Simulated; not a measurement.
## TiSi2 (C54 type, space group Fddd): scan of one atom of the cell

Starting cell, TiSi₂ (C54 type, space group Fddd):

```xyz
6
Lattice="0.0000 4.1324 4.2824 2.4031 0.0000 4.2824 2.4031 4.1324 0.0000" Properties=species:S:1:pos:R:3 pbc="T T T"
Si     2.4031     5.4797     4.2824
Si     2.4031     2.7851     4.2824
Si     3.6047     4.8514     6.4236
Si     3.6047     7.5459     6.4236
Ti     0.0000     0.0000     0.0000
Ti     1.2016     2.0662     2.1412
```

In this cell atom 6 (Ti, nearest neighbour Si at 2.558 Å; its periodic images, 4.8 Å or more away, move with it) is moved by s along Cartesian z, unit vector (0.000, 0.000, 1.000); all other atoms and the cell stay fixed.

Method: PBE (plane waves to 420 eV, PAW, scalar-relativistic). k mesh 10×10×10 (Γ-centred), Fermi-Dirac smearing 0.05 eV. The energy includes the smearing's −TS. Stress and pressure are positive under compression. With partly filled bands, energies and forces of such displacements shift with the k mesh and the smearing. F∥ is the force on the atom along that direction. The PAW data are the program's earlier set. TiSi2 is run without spin polarisation. TiSi2 was relaxed with its symmetry unable to fall. The zero of ΔE is the undisplaced structure.

| s (Å) | ΔE (meV/cell) | F∥ (eV/Å) | P (GPa) |
|---|---|---|---|
| -0.510 | 2137 | 9.435 | 10.3 |
| -0.408 | 1304 | 6.961 | 6.5 |
| -0.306 | 705 | 4.853 | 3.6 |
| -0.204 | 304 | 3.052 | 1.6 |
| -0.102 | 75 | 1.471 | 0.4 |
| 0.000 | 0 | 0.000 | 0.0 |
| 0.102 | 75 | -1.471 | 0.4 |
| 0.204 | 304 | -3.052 | 1.6 |
| 0.306 | 705 | -4.853 | 3.6 |
| 0.408 | 1304 | -6.961 | 6.5 |
| 0.510 | 2137 | -9.435 | 10.3 |

Summary:

The energy at s = 0.510 Å is 2137 meV/cell, the force along the line at s = -0.510 Å comes out as 9.43 eV/Å and the force constant k = d²E/ds² at s = 0 (finite differences) comes out as 14.2 eV/Å². Symmetry of the curve: even: the same for both signs. Shape of the curve: a single well with its minimum at or next to zero displacement. Harmonic estimate at the end of the scan: ½ks² = 1852 meV/cell against the computed 2137 meV/cell, so the well is stiffer than harmonic there.

(For displaced atoms, the force is minus the slope of the energy, and its curvature is a force constant, which sets phonon frequencies.)
